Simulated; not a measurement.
SnTe (rock salt, Fm-3m) at seven volumes, plane-wave PAW r²SCAN, scaled uniformly. One row is withheld.

| V (Å³/atom) | P (GPa) |
|---|---|
| 29.459 | 5.02 |
| 30.430 | 3.02 |
| 31.402 | 1.45 |
| 32.373 | 0.00 |
| 33.344 | -1.23 |
| 34.315 | ? |
| 35.286 | -3.17 |

Q: Fit the shown pressures and predict the withheld one.

A: P = (3/2)B₀(x^(7/2) − x^(5/2))[1 + (3/4)(B′ − 4)(x − 1)] with x = (V₀/V)^(2/3). Least squares on the six rows gives V₀ = 32.370 Å³/atom, B₀ = 43.8 GPa, B′ = 4.08. At V = 34.315, x = 0.9618 and P = -2.27 GPa. The run itself gave -2.28 GPa.

The r²SCAN relaxation began from a hypothetical monoclinic tenorite-type cell and ended in rock salt. The volume moved by -29 % from the start of the relaxation. Spin–orbit coupling is left out wherever it is not named.

Potentials: the later of the program's two PAW sets.
